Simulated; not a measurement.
Data:

AlSi$_{3}$C$_{3}$N:
```
CELL_PARAMETERS angstrom
      3.10676     0.00000     0.00000
     -1.55338     2.69053     0.00000
      0.00000     0.00000    10.06872
ATOMIC_POSITIONS crystal
  Al 0.33333 0.66667 0.98759
  N  0.33333 0.66667 0.19729
  Si 0.66667 0.33333 0.25287
  C  0.66667 0.33333 0.43544
  Si 0.33333 0.66667 0.50334
  C  0.33333 0.66667 0.68688
  Si 0.66667 0.33333 0.75521
  C  0.66667 0.33333 0.93586
```

This is the PBEsol-relaxed structure.

**Question.** All from the unnamed program at the PBEsol level (PAW), unless another level is named. Estimate the bulk modulus (Birch–Murnaghan fit).

**Answer.** 187 GPa.

**Question.** Next, the highest zone-centre frequency?

**Answer.** 926 cm^-1.

Space group P3m1. The start of the workflow was typed in or built on a structure type; neither database checked (COD, Materials Project) lists it. Whether it is the stable phase at ambient conditions was not checked. The cell was relaxed with PBEsol under the symmetry of its start; its stability against distortions is not shown here. As this level gives no gap, phonon frequencies hold no LO–TO term and depend on the k-mesh and smearing (Fermi–Dirac, 0.1 eV here).

Potentials: the earlier of the program's two PAW sets. The files were generated under PBE; for other functionals the program regenerates the frozen cores, and for LDA and PBEsol the local potential too.
